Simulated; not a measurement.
An input:

Input:
```yaml
crystal:
  lattice:
    - [0.0, 3.24955, 3.24955]
    - [3.24955, 0.0, 3.24955]
    - [3.24955, 3.24955, 0.0]
  atoms:
    - { symbol: Ag, position: [0.75, 0.75, 0.75] }
    - { symbol: I, position: [0.0, 0.0, 0.0] }
kpoints:
  mp_grid: { grid: [6, 6, 6] }
basis: { xc_grid: 2 }
hamiltonian:
  xc: pbesol
  pseudopotentials: { kind: paw }
scf:
  occupations: { method: gaussian, width: 0.05 }
relax:
  f_tol: 0.02
  max_steps: 150
  cell: {}
output: { eigenvalues: true }
```

Problem. How many symmetry operations and irreducible k-points will the run report?

Solution. 24 operations, 16 of 216 k-points.

Problem. With a cutoff of 420 eV, how many plane waves at Γ?

Solution. 1363.

It took around 12 core-seconds (rough) on shared server cores.

Space group F-43m (zinc blende). The cell was relaxed with PBEsol under the symmetry of its start. The run is not spin-polarised. Spin–orbit coupling is left out wherever it is not named.

Potentials: the later of the program's two PAW sets.

The program is a plane-wave DFT code.
